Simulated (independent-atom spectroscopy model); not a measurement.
## X-ray reflectivity of GaAs / MgO / GaP / Al₂O₃

Model calculation of the specular X-ray reflectivity by Parratt recursion with Névot-Croce roughness and Henke factors; no beam divergence or background; θ is the grazing angle of incidence, not 2θ. Photon energy 6930.3 eV; layers from the top.

```
layer  density (g/cm³)  thickness (nm)  roughness of its top (nm)
 GaAs             4.76            37.5                       0.43
  MgO             3.33            8.82                       0.36
  GaP             3.97            2.98                        0.5
Al₂O₃             3.95       substrate                       0.17
```

```
θ (°)  log₁₀ R
 0.07    -0.01
 0.09    -0.01
 0.11    -0.01
 0.13    -0.01
 0.15    -0.02
 0.17    -0.02
 0.19    -0.02
 0.21    -0.03
 0.23    -0.03
 0.25    -0.04
 0.27    -0.04
 0.29    -0.05
 0.31    -0.07
 0.33    -0.15
 0.35    -0.31
 0.37    -0.98
 0.39    -0.76
 0.41    -0.97
 0.43    -1.47
 0.45    -1.42
 0.47    -1.34
 0.49    -1.49
 0.51    -1.73
 0.53    -1.88
 0.55    -1.92
 0.57    -1.91
 0.59    -1.91
 0.61    -2.00
 0.63    -2.21
 0.65    -2.41
 0.67    -2.37
 0.69    -2.25
 0.71    -2.25
 0.73    -2.41
 0.75    -2.66
 0.77    -2.76
 0.79    -2.65
 0.81    -2.58
 0.83    -2.62
 0.85    -2.74
 0.87    -2.90
 0.89    -3.02
 0.91    -3.03
 0.93    -2.95
 0.95    -2.89
 0.97    -2.92
 0.99    -3.08
 1.01    -3.32
 1.03    -3.41
 1.05    -3.22
```

The reflectivity stays below one half from 0.35° on. Away from its ends the grid shows 6 minima deeper than 0.02 in log₁₀ R, and log₁₀ R is -3.2 at 1.05°.
